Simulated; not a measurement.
CaHCl in space group P4/nmm (No. 129; Cl on 2c, H on 2a, Ca on 2c), PBE in a plane-wave PAW code. The conduction-band minimum lies at Z, with 1 equivalent valley. Second derivatives d²E/dk² of the lowest band at one valley (eV·Å²), along Cartesian directions:

| direction | d²E/dk² |
|---|---|
| [100] | 12.41 |
| [010] | 12.41 |
| [001] | 2.827 |
| [110] | 12.42 |
| [101] | 7.622 |
| [011] | 7.622 |

Problem. Find the principal effective masses, the density-of-states mass and the conductivity mass.

Solution. Off-diagonal terms follow from H_xy = H[110] − (H_xx + H_yy)/2, and m*/mₑ = 7.620 eV·Å² over each eigenvalue: 0.61, 0.61, 2.7. One valley's DOS mass (m₁m₂m₃)^(1/3) = 1.0, conductivity mass 3/(Σ 1/mᵢ) = 0.83 mₑ.

Problem. What effective density of states Nc follows at 300 K for parabolic valleys?

Solution. Nc = 2.509e19 × 1 × (1.0)^(3/2) ≈ 2.5e19 cm⁻³.

The workflow started from an entry of the Crystallography Open Database (COD). Whether it is the stable phase at ambient conditions was not checked. The cell was relaxed with PBE under the symmetry of its start; its stability against distortions is not shown here.

Potentials: the later of the program's two PAW sets.

Edges and masses are those of Kohn–Sham bands, whose gap is no quasiparticle gap.
